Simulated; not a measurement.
Given:

WS2:
Space group P6₃/mmc (No. 194); a = b = 3.127 Å, c = 12.156 Å, α = β = 90.00°, γ = 120.00°

```csv
atom,site,symmetry,x,y,z
W,2c,-6m2,0.3333,0.6667,0.2500
S,4f,3m.,0.6667,0.3333,0.1215
```

This is the LDA-relaxed structure.

**Question.** All from plane-wave PAW LDA, unless another level is named. Estimate the Born charges (a third of the trace).

**Answer.** W -0.68, S +0.34 e.

**Question.** Next, the static dielectric constant ε0 (ions relaxed, cell fixed)?

**Answer.** 14.2 (xx = yy), 6.83 (zz).

**Question.** And the electronic dielectric constant ε∞ (DFPT)?

**Answer.** 14.1 (xx = yy), 6.79 (zz).

Space group P6_3/mmc. Symmetry was held in the LDA relaxation; phonons on a q-mesh show no instability. The run is not spin-polarised. A crystal of weakly bound layers computed without a dispersion correction: the cell and the soft elastic constants depend strongly on that. Scalar-relativistic: spin–orbit coupling is off unless named, which matters more the heavier the elements.

Potentials: the later of the program's two PAW sets.
